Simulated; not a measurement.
Relaxed-ion elastic tensor of CdNi3N (anti-perovskite, space group No. 221) in GPa (Voigt order), PBE in a plane-wave PAW code; density 8.76 g/cm³, 11.47 Å³ per atom.

```tsv
	1	2	3	4	5	6
1	286	132	132	0.0	0.0	0.0
2	132	286	132	0.0	0.0	0.0
3	132	132	286	0.0	0.0	0.0
4	0.0	0.0	0.0	58.8	0.0	0.0
5	0.0	0.0	0.0	0.0	58.8	0.0
6	0.0	0.0	0.0	0.0	0.0	58.8
```

Is the crystal mechanically stable?

Yes: the smallest eigenvalue of C is 58.8 GPa.

Work out the Voigt, Reuss and Hill averages.

K_V = 183, K_R = 183, K_H = 183; G_V = 66.0, G_R = 64.9, G_H = 65.5 GPa.

Give Young's modulus, Poisson's ratio, Pugh's ratio and the universal anisotropy index.

E = 9KG/(3K + G) = 175 GPa; ν = 0.34; K/G = 2.80 (ductile by the Pugh limit of 1.75); A_U = 5G_V/G_R + K_V/K_R − 6 = 0.09.

Estimate the sound speeds and the Debye temperature.

v_l = √((K + 4G/3)/ρ) = 5560 m/s, v_t = √(G/ρ) = 2730 m/s, mean 3070 m/s; Θ = (h/k)(3n/4πV)^(1/3) v_m = 405 K.

Give the Zener ratio and Young's modulus along [100], [110] and [111].

A = 2C44/(C11 − C12) = 0.76; 1/E = S11 − 2(S11 − S12 − S44/2)Γ with Γ = 0, 1/4, 1/3 gives 202, 168, 159 GPa.

Solve the Christoffel equation for the three sound speeds along [100], [110], [111].

Eigenvalues of C_ijkl n_j n_l equal ρv². In km/s, slowest first: [100] 2.59, 2.59, 5.71; [110] 2.59, 2.96, 5.53; [111] 2.84, 2.84, 5.46.

Space group Pm-3m (anti-perovskite). The workflow started from a Materials Project entry (that database holds measured and hypothetical structures alike); the Crystallography Open Database files this formula in space group No. 221, but the cells were not matched. Whether it is the stable phase at ambient conditions was not checked. The cell was relaxed with PBE under the symmetry of its start; of distortions, only those at the zone centre were tested. The run is not spin-polarised. With an odd number of electrons in the cell and no spin polarisation, the count alone makes it a metal. As this level gives no gap, shear constants depend on the k-mesh and smearing (Fermi–Dirac, 0.1 eV here).

Potentials: the later of the program's two PAW sets.
